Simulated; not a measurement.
Input:

Zr3N4:
```xyz
14
Lattice="-3.3513 3.3513 3.3513 3.3513 -3.3513 3.3513 3.3513 3.3513 -3.3513" Properties=species:S:1:pos:R:3 pbc="T T T"
Zr     2.5135     0.0000     1.6756
Zr     0.8378     0.0000     5.0269
Zr     1.6756     2.5135     0.0000
Zr     5.0269     0.8378     0.0000
Zr     0.0000     1.6756     2.5135
Zr     0.0000     5.0269     0.8378
N      0.4752     0.4752     0.4752
N     -0.4752     2.8760     0.4752
N      2.8760     0.4752    -0.4752
N      0.4752    -0.4752     2.8760
N      2.1509     2.1509     2.1509
N      1.2004     4.5517    -1.2004
N     -1.2004     1.2004     4.5517
N      4.5517    -1.2004     1.2004
```

This is the PBEsol-relaxed structure.

Task: All from plane-wave PAW PBEsol, unless another level is named. Give the electron effective mass, band 2 of 2 at the edge.

Result: 0.30 along [100], 0.32 along [110], 0.35 along [111] (mₑ).

Task: Next, the band gap?

Result: 0.76 eV (direct).

Task: And the formation energy from the elements (no fitted shifts)?

Result: -1.67 eV/atom.

Task: Predict the weight of the valence-edge state by species (Voronoi cells).

Result: N 88 %, Zr 12 %.

Task: Give the weight of the conduction-edge state by species (Voronoi cells).

Result: Zr 66 %, N 34 %.

Space group I-43d. The PBEsol relaxation kept the symmetry of its start. No spin polarisation was allowed. The references are the lowest solids computed at this level, not always the standard phases (solids in place of the gases). Spin–orbit coupling is left out wherever it is not named.

Potentials: the later of the program's two PAW sets.
